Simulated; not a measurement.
Ba$_{2}$CdMoO$_{6}$ in space group Fm-3m (No. 225; Ba on 8c, Cd on 4b, Mo on 4a, O on 24e) under volume change, the unnamed program at the r²SCAN level (PAW), atoms relaxed at each volume in a cubic cell of fixed shape.

| V (Å³/atom) | E − E(relaxed) (meV/atom) | P (GPa) | gap on the k-mesh (eV) |
|---|---|---|---|
| 13.236 | 58.7 | 15.77 | 2.48 |
| 13.673 | 24.5 | 9.56 | 2.55 |
| 14.109 | 5.8 | 4.35 | 2.62 |
| 14.545 | 0.0 | -0.01 | 2.67 |
| 14.982 | (withheld) | (withheld) | (withheld) |
| 15.418 | 19.2 | -6.65 | 2.70 |
| 15.855 | (withheld) | (withheld) | (withheld) |

Question: Complete the blanks.

Answer: 
- 15.855, E − E(relaxed) (meV/atom): 40.9
- 15.855, P (GPa): -9.17
- 15.855, gap on the k-mesh (eV): 2.65
- 14.982, E − E(relaxed) (meV/atom): 5.1
- 14.982, P (GPa): -3.63
- 14.982, gap on the k-mesh (eV): 2.72

Question: What does a third-order Birch–Murnaghan fit give for V₀, B₀ and B′?

Answer: V₀ = 14.55 Å³/atom, B₀ = 132 GPa, B′ = 5.0.

The first step of the workflow began from a Materials Project structure, measured or hypothetical; the Crystallography Open Database copy checked does not list it. Whether it is the stable phase at ambient conditions was not checked. The cell was relaxed with r²SCAN under the symmetry of its start; whether a distortion lowers the energy is not shown. The run is not spin-polarised. No Hubbard U is applied. Spin–orbit coupling is left out wherever it is not named.

Potentials: the later of the program's two PAW sets.
